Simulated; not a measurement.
## Ge2F and its competing phases

These are results of DFT PBE, scalar-relativistic, plane waves, PAW, not measurements. Settings: cutoff 420 eV, Γ-centred meshes spaced at most about 0.3 Å⁻¹, and about 0.25 Å⁻¹ or finer for metals (2π included), Gaussian smearing. No spin polarisation.

The zero of energy is the elements' standard structures at the same level (F₂ as a molecule); no fitted shifts are applied.

Temperature and zero-point effects are left out. Weakly bound directions are ill-defined at this level, which has no dispersion term (GeF2 P2_12_12_1). In Ge2F P6/mmm an odd number of electrons in the primitive cell allows no gap without spin; a larger cell or a magnetic state could open one.

The competitors are the elements and 5 reference phases of this chemical system (from databases or known types: Ge3F8, Ge5F12, Ge7F16, GeF2, GeF4), relaxed at the same level; other known phases may be missing.

The candidate was reached from: HfB2 type (P6/mmm).

```xyz
3
Lattice="4.3644 0.0000 0.0000 -2.1822 3.7797 0.0000 0.0000 0.0000 2.9307" Properties=species:S:1:pos:R:3 pbc="T T T"
Ge    0.0000    2.5198    1.4654
Ge    2.1822    1.2599    1.4654
F     0.0000    0.0000    0.0000
```

**Question.** Is it stable, and against what?

**Answer.** Not stable. Its formation energy is -0.454 eV/atom. The lowest competing mixture at this composition is this:

```json
{"phase": "Ge", "space group": "-", "source": "element", "share of atoms": "0.5000", "ΔE_f (eV/atom)": "-0.0032"}
{"phase": "GeF2", "space group": "P2_12_12_1 (No. 19)", "source": "COD", "share of atoms": "0.5000", "ΔE_f (eV/atom)": "-2.095"}
```

The lowest database cell of Ge (-0.0032) lies slightly below the reference, hence the non-zero entry.

The mixture lies at -1.049 eV/atom, and the candidate lies 0.59 eV/atom above it. The candidate matches no cell in the subsets of the Crystallography Open Database and the Materials Project at hand. The margin is far too high for a likely synthesis. It holds Ge–Ge nets (shortest 2.52 Å).
